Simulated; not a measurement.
A plane-wave DFT run (scalar-relativistic PAW potentials unless the input names others): input and command.

```yaml
crystal:
  lattice:
    - [6.0788153561, 0.0, 0.0]
    - [-3.039407678, 5.2644085233, 0.0]
    - [0.0, 0.0, 4.7154389481]
  atoms:
    - { symbol: K, position: [0.6666666667, 0.3333333333, 0.5] }
    - { symbol: K, position: [0.3333333333, 0.6666666667, 0.5] }
    - { symbol: Sn, position: [0.0, 0.0, 0.5] }
    - { symbol: S, position: [0.5, 0.0, 0.0] }
    - { symbol: S, position: [0.0, 0.5, 0.0] }
    - { symbol: S, position: [0.5, 0.5, 0.0] }
basis:
  ecutwfc: "40 Ry/bohr"
kpoints:
  mp_grid: { grid: [6, 6, 8] }
hamiltonian:
  xc: pbesol
scf:
  occupations: { method: gaussian, width: 0.1 }
  max_iter: 50
output:
  forces: true
  eigenvalues: true
  stress: true
relax:
  adjacent_minimum: "off"
  f_tol: 0.01
  max_steps: 80
  cell: { stress_tol: 0.05 }
```

```bash
dft run input.yaml --threads 1 --pin off --max-ram 2560MiB --backend cpu --events-out ev --progress --plain --runs-dir out
```

**Question.** What is wrong with this input?

**Answer.** The program refuses it, because of a cutoff in the wrong unit (basis.ecutwfc: 420 → "40 Ry/bohr"). With the sound run's settings it is accepted.

Abridged log:
```
Error: YAML parse error: error: line 14 column 12: unknown unit factor `Ry/bohr`
  --> <input>:14:12
   |
12 |     - { symbol: S, position: [0.5, 0.5, 0.0] }
13 | basis:
14 |   ecutwfc: "40 Ry/bohr"
   |            ^ unknown unit factor `Ry/bohr`
15 | kpoints:
16 |   mp_grid: { grid: [6, 6, 8] }
   |
```